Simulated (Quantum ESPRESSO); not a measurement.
YSF: field gradients at the nuclei

```
CELL_PARAMETERS angstrom
      4.03179     0.00000     0.00000
     -2.01590     3.49163     0.00000
      0.00000     0.00000    16.71982
ATOMIC_POSITIONS crystal
  Y  0.66667 0.33333 0.75000
  Y  0.33333 0.66667 0.25000
  Y  0.00000 0.00000 0.50000
  Y  0.00000 0.00000 0.00000
  S  0.66667 0.33333 0.58613
  S  0.33333 0.66667 0.41387
  S  0.33333 0.66667 0.08613
  S  0.66667 0.33333 0.91387
  F  0.33333 0.66667 0.75000
  F  0.66667 0.33333 0.25000
  F  0.00000 0.00000 0.75000
  F  0.00000 0.00000 0.25000
```
The geometry is a computed Materials Project entry, not a measured one. It is YSF in P6₃/mmc; whether this form has been observed was not checked. Stability against distortions was not tested. The run has no spin polarisation.

Principal values are ordered |Vxx| ≤ |Vyy| ≤ |Vzz|, η = (Vxx − Vyy)/Vzz, and C_Q = eQVzz/h is given by its size. Cores are frozen. Against all-electron runs on small test molecules, this scheme's |Vzz| missed by −3 % on S, −6 to +4 % (−29 % in KF) on F. Y had no test against all-electron runs. Static lattice: thermal averaging is not included.

Quadrupole moments taken as inputs (sizes, barn, from the tables of PySCF and pymatgen): ³³S 0.0678.

Q: What do the calculations give at each independent site (field gradients by PBE PAW (JTH datasets; density from pw.x of a modified build of Quantum ESPRESSO, gradients reconstructed from it by a script), 22.5 Ha, k-mesh 6×6×2 through Γ)?

A: 
```csv
site,site symmetry,Vzz (a.u.),η_Q,∣C_Q∣ (MHz)
"Y1 (atoms 1, 2)",-6m2,0.545,0.00,–
"Y2 (atoms 3, 4)",-3m,0.221,0.00,–
"S (atoms 5, 6, 7, 8)",3m,0.093,0.00,1.48 (³³S)
"F1 (atoms 9, 10)",-6m2,-0.114,0.00,–
"F2 (atoms 11, 12)",-6m2,-0.107,0.00,–
```
